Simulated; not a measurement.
input.yaml:

```yaml
crystal:
  lattice:
    - [3.6235346011, 0.0, 0.0]
    - [0.0, 3.6235346011, 0.0]
    - [0.0, 0.0, 7.2470692022]
  atoms:
    - { symbol: Pa, position: [0.0150738653, -0.0116162546, -0.0231699958], spin: 1.05 }
    - { symbol: Ag, position: [0.4751893006, 0.4807778765, 0.240671758] }
    - { symbol: Pa, position: [-0.0444688904, -0.0186226441, 0.4731935835], spin: 1.05 }
    - { symbol: Ag, position: [0.5855561728, 0.5649209236, 0.7433343508] }
basis:
  ecutwfc: 420
  ecutrho_ratio: 4
kpoints:
  mp_grid: { grid: [7, 7, 4] }
hamiltonian:
  xc: pbe
scf:
  occupations: { method: gaussian, width: 0.05 }
  lower_state_search: "off"
output:
  forces: true
  stress: true
  eigenvalues: true
  populations: true
magnetization:
  spin_polarized: true
relax:
  f_tol: 0.02
  max_steps: 80
  cell: { stress_tol: 0.2, fix: [volume] }
checkpoint:
  read: start.run
```

The folder start.run holds the converged state of an earlier run on the same cell; the run starts from that state's density and uses only the symmetry operations that the state has.

The start was a prototype's sites filled with these elements, not a measured cell.

The output:

```
band count auto-derived: 50 (N_el = 64.0; filled up to band 32; 40 by the electrons, moments and atoms)
Pseudopotentials: kind: paw
Pseudopotential: Pa, paw, valence charge 13, recommended cutoff 420 eV (normal), Pa.paw
Pseudopotential: Ag, paw, valence charge 19, recommended cutoff 420 eV (normal), Ag.paw
Crystal: 4 atoms, lattice volume = 95.154 Å³
Basis set: ecut = 420 eV, 1841 PW (Γ), exchange–correlation on 50×50×100 points (8 copies of the dense FFT grid, shifted against one another)
Bands: 50, of which v1, the nominal top of the filled ones, is band 32 counted from 1 (31 counted from 0)
Symmetry: 1 space group operations
Space group: P1 (ITA 1), of the structure as read, at distance tolerance 4.6e-5 Å
Magnetic group: BNS 1.1 (UNI 1), of the structure as read, at distance tolerance 4.6e-5 Å
k-points: 99 of 196 (time reversal used)
Initial density: read from a saved state, or passed on in memory by an earlier SCF of this step, an earlier step, the calling program or the single point that the run made first, carried with its atoms to this geometry
Starting moments: Σ|m| = 2.1 μB on 2 of 4 sites; this step starts from the density that it was given
Initial wavefunctions: pseudopotential atomic-orbital guess
Functional: x = pbe(κ = 0.804, μ = 0.21951), c = pbe(β = 0.06672)
iter 1 solved again at ethr=9.44e-4 eV; its pass at ethr=3.10e-3 eV (dr2=6.04e-1 eV) is discarded
```

SCF trace (energy estimate counted from the last row; the run made several SCF loops, for ionic steps, more bands or searches for a lower state, numbered loop.iteration):
```tsv
iteration	ΔE (eV)	density residual (eV)
1.1	1.080	6.07e-1
1.2	1.154	3.55e-1
1.3	1.174	6.87e-1
1.4	1.192	3.59e-2
1.5	1.188	4.05e-3
1.6	1.186	1.23e-3
1.7	1.184	4.65e-4
1.8	1.183	5.13e-4
1.9	1.183	1.27e-4
1.10	1.183	7.06e-5
1.11	1.183	3.58e-5
1.12	1.183	4.75e-6
1.13	1.183	3.51e-5
…	…	…
18.3	0.000	2.24e-8
18.4	0.000	6.76e-8
18.5	0.000	1.95e-9
18.6	0.000	2.13e-10
```

```
SCF converged after 6 iterations
Magnetization: 0.0000 μB (32.0000 up, 32.0000 down)
Absolute magnetization: 0.0000 μB (∫|ρ↑−ρ↓|, with the PAW one-centre terms)
Per-site moments (μB) at R_I (Å): [(0.00000, 1.29755), (0.00000, 1.29756), (0.00001, 1.29755), (0.00000, 1.29756)]
Free energy (F): -42475.898099 eV
E sigma→0 (E₀):  -42475.893431 eV
Entropy (-TS):   -0.009338 eV (-2.334 meV/atom)
Fermi energy:    16.602468 eV
--- Forces (eV/Å), atoms counted from 1 ---
  atom   1  Pa    -0.00030121    -0.00040154     0.00006782
  atom   2  Ag     0.00030715     0.00039338     0.00013519
  atom   3  Pa    -0.00017224    -0.00021001    -0.00006425
  atom   4  Ag     0.00016591     0.00021821    -0.00013876
--- Stress (GPa, compression-positive) ---
       -6.192100      -0.005209      -0.000509
       -0.005209      -6.168401      -0.000404
       -0.000509      -0.000404      -6.171332
  P = ⅓ Tr σ = -6.1773 GPa (-61.773 kbar)
--- Band table (eV; the first three rows and the last of 198) ---
  k-point 0 ↑: bands = ["-75.5927", "-75.5912", "-39.0889", "-39.0863", "-39.0335", "-39.0057", "-39.0037", "-39.0034", "-25.6262", "-25.3888", "-3.4436", "-2.3027", "-1.9333", "-0.7223", "-0.6496", "-0.4156", "10.5242", "11.2602", "11.2864", "11.5614", "11.8532", "12.2434", "12.2647", "12.2778", "12.3445", "12.3956", "12.7548", "14.3457", "14.9855", "15.4537", "15.6937", "15.8114", "16.3389", "16.6278", "16.6301", "16.6518", "17.0059", "17.3745", "17.4032", "17.7197", "17.9417", "17.9605", "17.9611", "18.0044", "18.0829", "18.1353", "18.6719", "19.8573", "20.3941", "22.3981"]
  k-point 1 ↑: bands = ["-75.5925", "-75.5914", "-39.0885", "-39.0867", "-39.0291", "-39.0081", "-39.0053", "-39.0038", "-25.5924", "-25.4246", "-3.1047", "-2.2508", "-1.9898", "-1.1547", "-0.6787", "-0.4618", "10.8775", "11.3553", "11.5049", "11.5098", "11.8929", "12.1852", "12.2581", "12.2810", "12.3296", "12.3424", "12.6792", "13.2548", "15.3259", "15.6576", "16.0512", "16.1482", "16.4681", "16.5277", "16.7241", "16.9633", "16.9720", "17.3410", "17.4496", "17.7502", "17.8889", "17.9070", "17.9931", "18.1135", "18.1339", "18.3430", "18.4855", "19.4265", "20.6480", "22.4481"]
  k-point 2 ↑: bands = ["-75.5920", "-75.5919", "-39.0877", "-39.0876", "-39.0187", "-39.0186", "-39.0046", "-39.0045", "-25.5095", "-25.5094", "-2.2085", "-2.2078", "-2.1226", "-2.1225", "-0.5717", "-0.5716", "11.3494", "11.3495", "11.9391", "11.9393", "11.9716", "11.9718", "12.0198", "12.0199", "12.2936", "12.2937", "12.5052", "12.5054", "15.8303", "15.8304", "16.0611", "16.0613", "16.7493", "16.7495", "16.8686", "16.8687", "17.1932", "17.1933", "17.6590", "17.6592", "17.8264", "17.8265", "18.0923", "18.0924", "18.4135", "18.4138", "18.7135", "18.7136", "22.2257", "22.2263"]
  k-point 98 ↓: bands = ["-75.5922", "-75.5912", "-39.0882", "-39.0864", "-39.0287", "-39.0105", "-39.0089", "-39.0077", "-25.5499", "-25.3839", "-3.0099", "-2.2865", "-1.9777", "-1.2845", "-1.0863", "-1.0343", "11.5312", "11.5353", "11.6840", "11.6884", "11.9427", "11.9879", "12.1775", "12.2270", "12.2661", "12.5601", "13.3055", "14.1352", "14.7562", "15.7480", "16.0099", "16.6071", "16.7628", "16.8287", "17.0077", "17.0116", "17.1864", "17.1906", "17.4250", "17.5043", "17.5430", "17.8000", "17.8084", "18.1275", "18.6033", "18.8685", "19.0057", "19.4685", "20.2305", "20.6484"]
--- Relaxed structure (16 steps of the walk, 16 accepted, 2 SCFs on fresh bases) ---
  F+E_penalty+E_count = -42475.89809937 eV   max|allowed force component| = 4.016e-4 eV/Å   (the final SCF, on the basis selected at the relaxed cell)
  cell:  # Å, volume = 95.1540 Å³
    - [4.77958, 0.00019, 0.00002]
    - [0.00019, 3.16442, 0.00001]
    - [0.00004, 0.00003, 6.29134]
  atoms:
    - { symbol: Pa, position: [0.00785, 0.00390, -0.01650] }
    - { symbol: Ag, position: [0.50783, 0.50383, 0.23350] }
    - { symbol: Pa, position: [0.00784, 0.00388, 0.48352] }
    - { symbol: Ag, position: [0.50783, 0.50385, 0.73351] }
--- Löwdin populations: 4 sites ---
  site symbol       q [e]    m [muB]
     0     Pa     13.5422     0.0000
     1     Ag     18.3599     0.0000
     2     Pa     13.5422     0.0000
     3     Ag     18.3599     0.0000
```

In short (PBE): energy lowered by 295.7 meV/atom, pressure -6.2 GPa, gap on the mesh zero (metallic), no spin moment left.

Scalar-relativistic only: spin–orbit splittings of the heavy atoms' levels are missing. The program flagged that the electronic state may be a saddle point and not a minimum. The starting moments died out; a magnetic state reached from other starts isn't excluded. The k-mesh is coarse, so small energy differences aren't converged.

The open shells may stand above their lowest state.

The PBE fixed-volume relaxation behind this (4 atoms in its input) needed 15 min of wall time on 2 threads (processor not recorded). The program was a development build.
